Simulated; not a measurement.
Input and command of a calculation (plane waves; scalar-relativistic PAW potentials unless the input names others):

```yaml
crystal:
  lattice:
    - [4.5362280745, 0.0, 0.0]
    - [-2.2681140373, 3.9284887499, 0.0]
    - [0.0, 0.0, 5.5812946557]
  atoms:
    - { symbol: Sc, position: [0.0, 0.0, 0.0] }
    - { symbol: Sc, position: [0.3333333333, 0.6666666667, 0.3424237196] }
    - { symbol: Sc, position: [0.6666666667, 0.3333333333, 0.6575762804] }
    - { symbol: Cu, position: [0.3333333333, 0.6666666667, 0.8565281089] }
    - { symbol: Cu, position: [0.6666666667, 0.3333333333, 0.1434718911] }
basis:
  ecutwfc: 420
kpoints:
  mp_grid: { grid: [12, 12, 6] }
hamiltonian:
  xc: pbe
scf:
  occupations: { method: tetrahedron }
  initial_density: { chi_scale: 0.3 }
  mixing: { preconditioner: none }
output:
  forces: true
  eigenvalues: true
  stress: true
```

```bash
dft run input.yaml --threads 1 --pin off --max-ram 2560MiB --backend cpu --events-out ev --progress --plain --runs-dir out
```

Abridged log:
```
Warning: output.forces, output.stress, relax.cell or npt_langevin: where a Kohn–Sham band that disperses or a degenerate level is filled in part under the method tetrahedron, the forces or the stress that this run publishes need not agree with its energy (scf.occupations.method in the input reference, under Limitations); prefer a smearing scheme for the forces or the stress
Pseudopotentials: kind: paw
Pseudopotential: Sc, paw, valence charge 11, recommended cutoff 420 eV (normal)
Pseudopotential: Cu, paw, valence charge 19, recommended cutoff 420 eV (normal)
Functional definition: PBE
Crystal: 5 atoms, lattice volume = 99.462 Å³
Basis set: ecut = 420 eV, 1897 PW (Γ), exchange–correlation on 64×64×80 points (8 copies of the dense FFT grid, shifted against one another)
Bands: 43, of which v1, the nominal top of the filled ones, is band 36 counted from 1 (35 counted from 0)
Symmetry: 12 space group operations
Space group: P-3m1 (ITA 164), of the structure as read, at distance tolerance 4.6e-5 Å
k-points: 100 of 864
Initial density: superposition of atomic densities (chi_scale 0.3, normalization cell, long waves kept (reshape's long-wave potential 0.03 eV rms))
Initial wavefunctions: pseudopotential atomic-orbital guess
Functional: x = pbe(κ = 0.804, μ = 0.21951497), c = pbe(β = 0.06672455)
SCF iter   1: F=—  HF=-19787.646408 eV  |F-HF|=—  |Δ(HF+E_count)|=         —  Δρ=1.46e0  dr2=2.26e3  ethr=3.10e-3  ⟨swp⟩=6.2  Hψ=14326  notcnv=0
SCF iter   2: F=—  HF=-20920.557882 eV  |F-HF|=—  |Δ(HF+E_count)|=    1.13e3  Δρ=1.58e0  dr2=3.68e3  ethr=3.10e-3  ⟨swp⟩=16.5  Hψ=52436  notcnv=0  defer=192
SCF iter   3: F=—  HF=-19982.886944 eV  |F-HF|=—  |Δ(HF+E_count)|=    9.38e2  Δρ=8.49e-1  dr2=6.74e2  ethr=3.10e-3  ⟨swp⟩=13.3  Hψ=34857  notcnv=0  defer=238
SCF iter   4: F=—  HF=-19761.312689 eV  |F-HF|=—  |Δ(HF+E_count)|=    2.22e2  Δρ=5.40e-1  dr2=2.84e2  ethr=3.10e-3  ⟨swp⟩=9.7  Hψ=15127  notcnv=0  defer=251
SCF iter   5: F=—  HF=-19671.786876 eV  |F-HF|=—  |Δ(HF+E_count)|=    8.95e1  Δρ=2.20e-1  dr2=5.64e1  ethr=3.10e-3  ⟨swp⟩=11.4  Hψ=16447  notcnv=0  defer=304
SCF iter   6: F=—  HF=-19672.471400 eV  |F-HF|=—  |Δ(HF+E_count)|=   6.85e-1  Δρ=2.41e-1  dr2=5.88e1  ethr=3.10e-3  ⟨swp⟩=7.7  Hψ=10548  notcnv=0  defer=244
SCF iter   7: F=—  HF=-19662.292300 eV  |F-HF|=—  |Δ(HF+E_count)|=    1.02e1  Δρ=1.39e-1  dr2=2.00e1  ethr=3.10e-3  ⟨swp⟩=9.1  Hψ=11471  notcnv=0  defer=349
SCF iter   8: F=—  HF=-19658.749903 eV  |F-HF|=—  |Δ(HF+E_count)|=    3.54e0  Δρ=4.99e-2  dr2=2.93e0  ethr=3.10e-3  ⟨swp⟩=7.5  Hψ=9933  notcnv=0  defer=284
   ...
SCF iter  10: F=—  HF=-19658.332828 eV  |F-HF|=—  |Δ(HF+E_count)|=   9.33e-3  Δρ=2.19e-2  dr2=3.95e-1  ethr=5.69e-4  ⟨swp⟩=7.3  Hψ=10000  notcnv=0  defer=297
SCF iter  11: F=—  HF=-19658.296650 eV  |F-HF|=—  |Δ(HF+E_count)|=   3.62e-2  Δρ=9.03e-3  dr2=7.19e-2  ethr=5.57e-4  ⟨swp⟩=3.3  Hψ=6018  notcnv=0  defer=210
SCF iter  12: F=—  HF=-19658.292992 eV  |F-HF|=—  |Δ(HF+E_count)|=   3.66e-3  Δρ=6.41e-3  dr2=4.01e-2  ethr=1.01e-4  ⟨swp⟩=7.2  Hψ=9486  notcnv=0  defer=271
SCF iter  13: F=—  HF=-19658.290000 eV  |F-HF|=—  |Δ(HF+E_count)|=   2.99e-3  Δρ=3.96e-3  dr2=1.52e-2  ethr=5.64e-5  ⟨swp⟩=4.4  Hψ=6171  notcnv=0  defer=218
SCF iter  14: F=—  HF=-19658.288386 eV  |F-HF|=—  |Δ(HF+E_count)|=   1.61e-3  Δρ=1.13e-3  dr2=1.14e-3  ethr=2.14e-5  ⟨swp⟩=5.7  Hψ=7144  notcnv=0  defer=254
SCF iter  15: F=—  HF=-19658.288282 eV  |F-HF|=—  |Δ(HF+E_count)|=   1.04e-4  Δρ=2.98e-4  dr2=7.17e-5  ethr=1.61e-6  ⟨swp⟩=5.9  Hψ=8295  notcnv=0  defer=290
SCF iter  16: F=—  HF=-19658.288282 eV  |F-HF|=—  |Δ(HF+E_count)|=   3.36e-7  Δρ=2.56e-5  dr2=1.14e-6  ethr=1.01e-7  ⟨swp⟩=6.3  Hψ=8561  notcnv=0  defer=285
SCF iter  17: F=-19658.288283 eV  HF=-19658.288283 eV  |F-HF|=2.82e-8  |Δ(HF+E_count)|=   6.20e-7  Δρ=8.04e-6  dr2=5.03e-8  ethr=1.41e-10  ⟨swp⟩=16.1  Hψ=34043  notcnv=0
SCF 1 converged in 17 iterations: F = -19658.288283 eV  dr2 = 5.03e-8
SCF converged after 17 iterations
Stability not checked: this state was not tested for a lower state beside it, because cold or Methfessel-Paxton smearing, or corrected tetrahedra, fill the levels in a way that the test cannot read (fill_not_monotonic; see scf.lower_state_search)
Free energy (F): -19658.288283 eV
Harris-Foulkes:  -19658.288283 eV  (|F-HF|=2.82e-8)
Internal energy: -19658.288280 eV  (E = F + TS)
E sigma→0 (E₀):  -19658.288283 eV
Entropy (-TS):   -0.000002 eV ( 0.000 meV/atom)
Fermi energy:    10.882541 eV
--- Forces (eV/Å), atoms counted from 1 ---
  atom   1  Sc     0.00000000     0.00000000     0.00000000
  atom   2  Sc     0.00000000     0.00000000    -0.01483268
  atom   3  Sc     0.00000000     0.00000000     0.01483268
  atom   4  Cu     0.00000000     0.00000000     0.01529548
  atom   5  Cu     0.00000000     0.00000000    -0.01529548
--- Stress (GPa, compression-positive) ---
       -0.031067       0.000000       0.000000
        0.000000      -0.031067       0.000000
        0.000000       0.000000       0.039801
  P = ⅓ Tr σ = -0.0074 GPa (-0.074 kbar)
```

Apart from outputs, empty bands and the relaxation, which only the reference makes, the input differs from a reference run on usual settings in scf.initial_density.chi_scale: not typed → 0.3; scf.occupations.width: 0.1 → not typed; scf.occupations.method: "gaussian" → "tetrahedron"; scf.mixing.preconditioner: not typed → "none". The reference, at the same geometry, ended its own course with pressure 0.01 GPa, largest force 0.002 eV/Å, no gap on the mesh. This run converged in 17 SCF iterations with an energy at zero smearing 0.10 meV/atom above the reference's, pressure -0.01 GPa, largest force 0.015 eV/Å, no gap on the mesh.

Time: 21 s on 1 thread of AMD EPYC 9R45 96-Core Processor (Zen 5) (shared host), peak memory 0.61 GiB.